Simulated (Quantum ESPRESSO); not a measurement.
**Band energies of MoSe2 monolayer**

```xyz
3
Lattice="3.2684 0.0000 0.0000 -1.6342 2.8305 0.0000 0.0000 0.0000 16.3000" Properties=species:S:1:pos:R:3 pbc="T T T"
Se     0.0000     0.0000    -1.6631
Se     0.0000     0.0000     1.6631
Mo     0.0000     1.8870     0.0000
```

PBE (pw.x of Quantum ESPRESSO, ONCV potentials, no spin-orbit coupling); path ΓMKΓ; energies in eV from the valence-band maximum.

```csv
k (1/Å),point,band 19,band 20,band 21,band 22,band 23,band 24,band 25,band 26
0.00,Γ,-2.15,-1.94,-1.12,-1.12,-0.35,2.98,2.98,3.23
0.22,,-2.32,-2.00,-1.35,-0.97,-0.39,2.61,2.64,3.02
0.44,,-3.03,-1.85,-1.62,-1.14,-0.63,1.95,2.45,2.56
0.67,,-3.87,-2.34,-1.59,-1.12,-1.01,1.89,2.17,2.90
0.89,,-3.87,-2.68,-1.87,-0.94,-0.73,2.02,2.19,3.42
1.11,M,-3.90,-2.80,-1.95,-0.73,-0.60,2.01,2.41,3.63
1.22,,-3.88,-2.85,-1.94,-1.08,-0.43,2.02,2.44,3.68
1.43,,-3.78,-3.04,-2.31,-1.95,-0.25,1.94,2.71,3.12
1.64,,-3.87,-3.35,-3.05,-2.12,-0.06,1.65,2.64,3.11
1.75,K,-4.08,-3.42,-3.02,-2.17,0.00,1.58,2.59,3.20
1.85,,-3.88,-3.40,-3.06,-2.11,-0.06,1.64,2.62,3.11
2.15,,-3.59,-3.25,-2.57,-1.50,-0.53,1.86,2.40,2.68
2.34,,-3.69,-3.10,-1.86,-1.09,-0.71,1.62,2.29,2.45
2.54,,-3.05,-2.42,-1.63,-0.86,-0.68,1.83,2.26,2.41
2.74,,-2.52,-1.91,-1.60,-0.87,-0.43,2.37,2.44,2.85
3.03,Γ,-2.15,-1.94,-1.12,-1.12,-0.35,2.98,2.98,3.23
```

The PBE gap is direct, 1.58 eV at K. The valence-band maximum lies 5.29 eV below the vacuum level.

Spin-orbit splittings are left out.

Geometry relaxed with PBEsol.
